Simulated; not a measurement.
One crystal and one scan (tetragonal (Bain) path) at two levels, PBE (plane waves to 420 eV, PAW, scalar-relativistic) and PBEsol (plane waves to 420 eV, PAW, scalar-relativistic), each from its own relaxed cell and on its own mesh. The cell shown is that of PBE.

hypothetical Ru (diamond)

```
Ru
1.0
    0.00000     2.72728     2.72728
    2.72728     0.00000     2.72728
    2.72728     2.72728     0.00000
Ru
2
Direct
  0.75000   0.75000   0.75000
  0.50000   0.50000   0.50000
```

Tetragonal (Bain) path: ratio = (stretch along [001]) / (stretch normal to [001]), with the cubic cell at 1. The volume and the fractional atomic positions are held.

Energies are extrapolated to zero smearing. Ru is run without spin polarisation. Ru was placed on the diamond prototype; in this space group it isn't among the measured cells at hand, so it is a hypothetical phase, unless it forms under other conditions; the measured ambient cells at hand have space group No. 194. Ru was relaxed with its symmetry unable to fall. Meshes differ from point to point; differences under 0.01 eV/atom mean nothing. Percentages come from the unrounded values. Both scans cover ratio from 0.660 to 1.140.

```json
[
 {"quantity": "Lattice constant a (Å)", "PBE": "5.455", "PBEsol": "5.391", "PBE − PBEsol": "+0.064 (+1.2 %)"}
]
```

PBE gives the higher value for: lattice constant a. Neither level is exact: the differences show how much the result hangs on the functional.

ΔE (eV/atom), each from the cubic cell at ratio 1 of its own level:

```tsv
ratio	PBE	PBEsol
0.660	0.16	0.14
0.694	0.13	0.11
0.707	0.11	0.10
0.729	0.09	0.08
0.763	0.06	0.05
0.797	0.04	0.03
0.831	0.02	0.02
0.866	0.01	0.01
0.900	0.01	0.01
0.934	0.00	0.00
0.969	0.00	0.00
1.000	0.00	0.00
1.003	0.00	0.00
1.037	0.00	0.00
1.071	0.00	0.00
1.106	0.01	0.01
1.140	0.01	0.01
```

(A scan under strain: stresses follow from slopes of the energy per volume, elastic moduli from its curvatures.)
